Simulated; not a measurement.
TeO₂: computed property card

TeO$_{2}$:
```yaml
crystal:
  lattice:
    - [4.29518, 0.00000, 0.00000]
    - [0.00000, 4.94037, 0.00000]
    - [0.00000, 0.00000, 8.56497]
  atoms:
    - { symbol: Te, position: [0.36278, 0.02828, 0.60159] }
    - { symbol: Te, position: [0.13722, 0.97172, 0.10159] }
    - { symbol: Te, position: [0.86278, 0.47172, 0.39841] }
    - { symbol: Te, position: [0.63722, 0.52828, 0.89841] }
    - { symbol: O, position: [0.77801, 0.14046, 0.54006] }
    - { symbol: O, position: [0.72199, 0.85954, 0.04006] }
    - { symbol: O, position: [0.27801, 0.35954, 0.45994] }
    - { symbol: O, position: [0.22199, 0.64046, 0.95994] }
    - { symbol: O, position: [0.18055, 0.77099, 0.28528] }
    - { symbol: O, position: [0.31945, 0.22901, 0.78528] }
    - { symbol: O, position: [0.68055, 0.72901, 0.71472] }
    - { symbol: O, position: [0.81945, 0.27099, 0.21472] }
```

Space group P2_12_12_1 (No. 19); conventional cell a = 4.2952 Å, b = 4.9404 Å, c = 8.5650 Å, α = β = γ = 90.00°.

Method: PBEsol in a plane-wave PAW code. The cell and atoms are relaxed at this level. Other levels are named where they apply.

**Cell and energy**

| Quantity | Value |
|---|---|
| Volume per atom | 15.15 Å³ |
| Density | 5.83 g/cm³ |
| Formation energy from the elements (no fitted shifts) | -1.01 eV/atom |

**Electronic structure**

| Item | Value |
|---|---|
| Band gap | 2.92 eV (indirect) |
| Valence-band maximum | on the Γ–X line, 46 % of the way from Γ (k = 0.229, 0.000, 0.000 in fractions of the reciprocal vectors) |
| Conduction-band minimum | off the standard path, at k = (0.367, 0.292, 0.000) in fractions of the reciprocal vectors |
| Smallest direct gap on the standard path | 3.04 eV |
| Electron effective mass | 0.42, 0.70, 0.86 mₑ (principal values) |
| HSE06 gap on the PBEsol cell | 4.12 eV |
| Gap with spin–orbit coupling | 2.79 eV |

**Mechanics**

| Quantity | Value |
|---|---|
| Bulk modulus (Birch–Murnaghan fit) | 233 kbar |
| Pressure derivative B′ | 5.9 |
| Elastic constants (relaxed ions, GPa) | C11 = 50.3, C22 = 49.9, C33 = 51.9, C12 = 8.0, C13 = 1.5, C23 = 25.5, C44 = 47.9, C55 = 38.8, C66 = 28.6 |
| Mechanical stability | stable (all eigenvalues of C positive) |
| Hill bulk and shear moduli | 24.3 and 27.9 GPa |
| Young's modulus | 60.5 GPa |
| Poisson's ratio | 0.09 |
| Debye temperature from the elastic constants | 287 K |
| Piezoelectric stress constants (proper, relaxed ions, C/m²) | e14 = 0.05, e25 = 0.76, e36 = 0.16 |

**Dielectric response**

| Item | Result |
|---|---|
| Electronic dielectric constant ε∞ (DFPT) | 5.50 (xx), 5.06 (yy), 5.71 (zz) |
| Static dielectric constant ε0 (ions relaxed, cell fixed) | 15.8 (xx), 14.6 (yy), 22.0 (zz) |
| Born charges (a third of the trace) | Te +4.67, O -2.38 to -2.29 e |

**Phonons**

| Item | Value |
|---|---|
| Highest zone-centre frequency (without LO–TO term) | 776 cm⁻¹ |
| Zone-centre stability | no imaginary mode at Γ |
| Dynamical stability on the path | stable (no imaginary branch) |
| Zero-point energy | 59.3 meV/atom |
| Vibrational entropy at 300 K | 24.3 J/(K·mol of atoms) |

The first step of the workflow began from a Materials Project structure, measured or hypothetical; the Crystallography Open Database files this formula in space group No. 19, but the cells were not matched. Its standing as an ambient phase is unchecked. The cell was relaxed with PBEsol under the symmetry of its start. Signs of piezoelectric constants follow the polarity of the cell as given. The references are the lowest solids computed at this level, not always the standard phases (solids in place of the gases). Scalar-relativistic: spin–orbit coupling is off unless named, which matters more the heavier the elements.

Potentials: the earlier of the program's two PAW sets. The files were generated under PBE; for other functionals the program regenerates the frozen cores, and for LDA and PBEsol the local potential too.
